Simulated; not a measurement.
MgO (wurtzite)

```yaml
crystal:
  lattice:
    - [3.30273, 0.00000, 0.00000]
    - [-1.65136, 2.86025, 0.00000]
    - [0.00000, 0.00000, 5.02087]
  atoms:
    - { symbol: Mg, position: [0.33333, 0.66667, 0.00375] }
    - { symbol: Mg, position: [0.66667, 0.33333, 0.50375] }
    - { symbol: O, position: [0.33333, 0.66667, 0.40085] }
    - { symbol: O, position: [0.66667, 0.33333, 0.90085] }
```

E(V) scan at fixed shape, V₀ the volume above. The atoms relax within the cell's symmetry.

Level of theory: PBEsol (plane waves to 420 eV, PAW, scalar-relativistic). k mesh 11×11×7 (Γ-centred), Fermi-Dirac smearing 0.05 eV. Energies are smeared free energies. Stress and pressure are positive under compression. With the shape held, the modulus is that of even scaling; a crystal free to change shape is softer. MgO was relaxed with its symmetry unable to fall. This structure of MgO comes from the Materials Project and wasn't matched to a measured cell, so whether it has been observed is unchecked; the measured ambient cells at hand have space group No. 225. The zero of ΔE is the relaxed starting cell.

| V (Å³/atom) | ΔE (meV/atom) |
|---|---|
| 10.672 | 53.0 |
| 10.909 | 32.7 |
| 11.146 | 17.7 |
| 11.383 | 7.6 |
| 11.620 | 1.9 |
| 11.858 | 0.0 |
| 12.095 | 1.7 |
| 12.332 | 6.6 |
| 12.569 | 14.5 |
| 12.806 | withheld |
| 13.043 | 37.7 |

Problem. Fit a third-order Birch-Murnaghan form (E₀, V₀, B₀, B₀′ free) to the given rows and predict ΔE at V = 12.806.

Solution. Least squares on the 10 given rows: ΔE = E₀ + (9V₀B₀/16)·y²·[2 + (B₀′ − 4)y], y = (V₀/V)^(2/3) − 1, with V₀ = 11.858 Å³/atom, B₀ = 119.9 GPa (160.2 GPa = 1 eV/Å³; the term in eV is multiplied by 1000), B₀′ = 4.09, E₀ = 0.00 meV/atom; root-mean-square residual 0.04 meV/atom. At 12.806 the fit gives 24.9 meV/atom; the calculation gives 24.9 meV/atom, the same to the digits shown. For the pressure the fit gives -7.9 GPa against the computed -7.9 GPa.

(A scan under strain: stresses follow from slopes of the energy per volume, elastic moduli from its curvatures.)
